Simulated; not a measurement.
A relaxation computed with an electronic-structure code, from input to last step.

```yaml
crystal:
  lattice:
    - [0.0, 3.5308182423, 3.5308182423]
    - [3.5308182423, 0.0, 3.5308182423]
    - [3.5308182423, 3.5308182423, 0.0]
  atoms:
    - { symbol: Zr, position: [0.5, 0.5, 0.5] }
    - { symbol: Zr, position: [0.25, 0.25, 0.25] }
    - { symbol: Zr, position: [0.75, 0.75, 0.75] }
    - { symbol: Zn, position: [0.0, 0.0, 0.0] }
basis:
  ecutwfc: 420
kpoints:
  mp_grid: { grid: [4, 4, 4] }
hamiltonian:
  xc: pbe
scf:
  occupations: { method: gaussian, width: 0.1 }
  lower_state_search: "off"
output:
  forces: true
  stress: true
  eigenvalues: true
relax:
  adjacent_minimum: "off"
  f_tol: 0.04
  max_steps: 70
  cell: { stress_tol: 0.4 }
```

```bash
dft run input.yaml --threads 1 --pin off --max-ram 2560MiB --backend cpu --events-out ev --progress --plain --runs-dir out
```

All numbers below come from DFT PBE, scalar-relativistic, plane waves, PAW.

Of 5 frames 5 are shown, positions in Å and forces in eV/Å; the SCF threshold varies from step to step. Steps run on the plane waves of an earlier cell, with a Pulay correction in the pressure. The basis is chosen afresh for the last frame, the zero of the energies, and at times for earlier ones too; energy and pressure step there, also at an unchanged geometry. The mark taken_back stands on steps that the optimiser undid.

```xyz
4
Lattice="0.0000 3.5308 3.5308 3.5308 0.0000 3.5308 3.5308 3.5308 0.0000" Properties=species:S:1:pos:R:3:forces:R:3 pbc="T T T" step=1 free_energy_over_end_meV_per_atom=23.56 pressure_GPa=-5.27
Zr    3.5308    3.5308    3.5308    0.0000    0.0000    0.0000
Zr    1.7654    1.7654    1.7654    0.0000    0.0000    0.0000
Zr    5.2962    5.2962    5.2962    0.0000    0.0000    0.0000
Zn    0.0000    0.0000    0.0000    0.0000    0.0000    0.0000
4
Lattice="0.0000 3.3828 3.3828 3.3828 0.0000 3.3828 3.3828 3.3828 0.0000" Properties=species:S:1:pos:R:3:forces:R:3 pbc="T T T" step=2 free_energy_over_end_meV_per_atom=26.04 pressure_GPa=6.92 taken_back
Zr    3.3828    3.3828    3.3828    0.0000    0.0000    0.0000
Zr    1.6914    1.6914    1.6914    0.0000    0.0000    0.0000
Zr    5.0743    5.0743    5.0743    0.0000    0.0000    0.0000
Zn    0.0000    0.0000    0.0000    0.0000    0.0000    0.0000
4
Lattice="0.0000 3.4637 3.4637 3.4637 0.0000 3.4637 3.4637 3.4637 0.0000" Properties=species:S:1:pos:R:3:forces:R:3 pbc="T T T" step=3 free_energy_over_end_meV_per_atom=0.02 pressure_GPa=-0.57
Zr    3.4637    3.4637    3.4637    0.0000    0.0000    0.0000
Zr    1.7318    1.7318    1.7318    0.0000    0.0000    0.0000
Zr    5.1955    5.1955    5.1955    0.0000    0.0000    0.0000
Zn    0.0000    0.0000    0.0000    0.0000    0.0000    0.0000
4
Lattice="0.0000 3.4560 3.4560 3.4560 0.0000 3.4560 3.4560 3.4560 0.0000" Properties=species:S:1:pos:R:3:forces:R:3 pbc="T T T" step=4 free_energy_over_end_meV_per_atom=-0.23 pressure_GPa=0.06
Zr    3.4560    3.4560    3.4560    0.0000    0.0000    0.0000
Zr    1.7280    1.7280    1.7280    0.0000    0.0000    0.0000
Zr    5.1840    5.1840    5.1840    0.0000    0.0000    0.0000
Zn    0.0000    0.0000    0.0000    0.0000    0.0000    0.0000
4
Lattice="0.0000 3.4560 3.4560 3.4560 0.0000 3.4560 3.4560 3.4560 0.0000" Properties=species:S:1:pos:R:3:forces:R:3 pbc="T T T" step=5 free_energy_over_end_meV_per_atom=0.00 pressure_GPa=0.05
Zr    3.4560    3.4560    3.4560    0.0000    0.0000    0.0000
Zr    1.7280    1.7280    1.7280    0.0000    0.0000    0.0000
Zr    5.1840    5.1840    5.1840    0.0000    0.0000    0.0000
Zn    0.0000    0.0000    0.0000    0.0000    0.0000    0.0000
```

The start puts this composition into another compound's structure type, which needn't suit it. At the end the space group is Fm-3m (tolerance 0.05 Å).

Time: 10 s on 1 thread of Arm Neoverse V1, with other jobs on the host, peak memory 0.35 GiB.

The k mesh is coarse.